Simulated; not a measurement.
**Is this LaLuN2 structure a true minimum?**


These are results of DFT PBE, scalar-relativistic, plane waves, PAW, not measurements. Settings: cutoff 420 eV, Γ-centred mesh 8×6×4 on the computed 8-atom cell, Gaussian smearing of 0.02 eV; no spin polarisation.

The cell below (8 atoms, space group P2_1/m (No. 11)) is relaxed within its symmetry.

```xyz
8
Lattice="3.5608 0.0000 0.0110 0.0000 4.9277 0.0000 -0.1160 0.0000 7.3164" Properties=species:S:1:pos:R:3 pbc="T T T"
La    2.6892    3.6958    2.6880
La    0.7557    1.2319    4.6395
Lu    2.5119    3.6958    6.5097
Lu    0.9329    1.2319    0.8178
N     1.1122    3.6958    4.7041
N     2.3326    1.2319    2.6233
N     0.9411    3.6958    0.7655
N     2.5038    1.2319    6.5619
```

For the test it was strained at random (σ = 1.5 % a component), the atoms were moved at random (σ = 0.10 Å), and all was relaxed again on a coarse 4×4×2 mesh (in the run’s order of axes) with 0.10 eV smearing, with no symmetry imposed.

Task: Does it come back?

Result: It returns, within 1 meV/atom of the unmoved cell on that mesh and with the same symmetry when read at 0.1 Å. So it is stable against the distortions that fit this cell and that this random move excites. Modes that don't fit the cell aren't tested.

Wall time of the runs with 8 atoms in the input, where recorded: PBE single point, 14 s; PBE cell relaxation (2 runs), 3.4 to 5.5 min each. They ran on one thread of Intel Xeon at 2.7 GHz. Each time covers all that its run computed. The hosts were shared with other jobs. The program was a development build.
